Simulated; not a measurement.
A: MoP (WC type, space group P-6m2), a = b = 3.235 Å, c = 3.182 Å, α = β = 90.00°, γ = 120.00°
B: Sn (beta-Sn type, space group I4_1/amd), a = b = 5.8862 Å, c = 3.1837 Å, α = β = γ = 90.00°
C: VSi₂ (CrSi2 type, space group P6_222), a = b = 4.5307 Å, c = 6.3246 Å, α = β = 90.00°, γ = 120.00°

Scan: energy against volume (even scaling of the relaxed cell, symmetry kept). All come from one method, each on a k mesh of its own. All were relaxed with their symmetry unable to fall. MoP is run without spin polarisation. Relaxed VSi2 ends with no sizeable moment though spin was allowed. Other magnetic orders were not checked, so this need not be the ground state. (This holds for the magnetic or f-shell members.)

Order them by bulk modulus at fixed cell shape (fitted) (lowest first) at the level r2SCAN (plane waves to 500 eV, PAW, scalar-relativistic).

B (54.1 GPa), C (188 GPa), A (233 GPa)

(Under strain, the slope of the energy per volume gives the stress and its curvature an elastic modulus.)
